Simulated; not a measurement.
IrO2, in the lowest among the structures calculated here: P4₂/mnm (No. 136), tP6, rutile type; a = 4.472 Å, b = 4.472 Å, c = 3.154 Å, α = 90.00°, β = 90.00°, γ = 90.00°; Ir 2a (0.000, 0.000, 0.000); O 4g (0.191, 0.191, 0.500). Level of theory: PBEsol (plane waves to 420 eV, PAW, scalar-relativistic). Element references, the lowest calculated here: Ir (Fm-3m), O (C2/m, ferromagnetic, forced by one molecule a cell; α-O2 is antiferromagnetic); gases are represented by their molecular solids.

Total energies (eV/atom, σ → 0; comparable only within this code, potentials and settings):

```tsv
phase	E (eV/atom)
IrO2 (P4₂/mnm)	-4306.086
Ir (Fm-3m)	-11799.034
O (C2/m)	-558.291
```

Task: What is the formation energy of this P4₂/mnm form of IrO2 from the elements?

Result: E_f = -4306.086 − [1 × (-11799.034) + 2 × (-558.291)] / 3 = -0.88 eV/atom (-2.6 eV per formula unit).

Static energies, no anion corrections, no zero-point energy. Values are rounded to 0.01 eV/atom. Spin-orbit coupling is missing from these energies, which matters for elements this heavy. The compounds carry no spin polarisation. No Hubbard U is applied.
